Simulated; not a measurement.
SrMgF4 in space group Cmc2_1 (No. 36; Pearson symbol oS24) under volume change, PBEsol in a plane-wave PAW code, shape and atoms relaxed at each volume.

```tsv
V (Å³/atom)	E − E(relaxed) (meV/atom)	P (GPa)	gap on the k-mesh (eV)
12.101	26.0	7.46	7.28
12.500	11.0	4.66	7.12
12.899	2.6	2.17	6.97
13.297	0.0	0.00	6.81
13.696	2.4	-1.89	6.65
14.095	9.1	-3.48	6.49
14.494	19.5	-4.85	6.35
```

Problem. What does a third-order Birch–Murnaghan fit give for V₀, B₀ and B′?

Solution. V₀ = 13.30 Å³/atom, B₀ = 66.5 GPa, B′ = 3.7.

Problem. How does the gap respond to pressure near equilibrium?

Solution. dE_g/d ln V ≈ -5.2 eV, so dE_g/dP = −(dE_g/d ln V)/B₀ ≈ 78 meV/GPa (for the gap sampled on this mesh).

The first step of the workflow began from a Materials Project structure, measured or hypothetical; the Crystallography Open Database files this formula in space group No. 36, but the cells were not matched. Whether it is the stable phase at ambient conditions was not checked. The PBEsol relaxation kept the symmetry of its start; of distortions, only those at the zone centre were tested. Scalar-relativistic: spin–orbit coupling is off unless named, which matters more the heavier the elements.

Potentials: the earlier of the program's two PAW sets. The files were generated under PBE; for other functionals the program regenerates the frozen cores, and for LDA and PBEsol the local potential too.
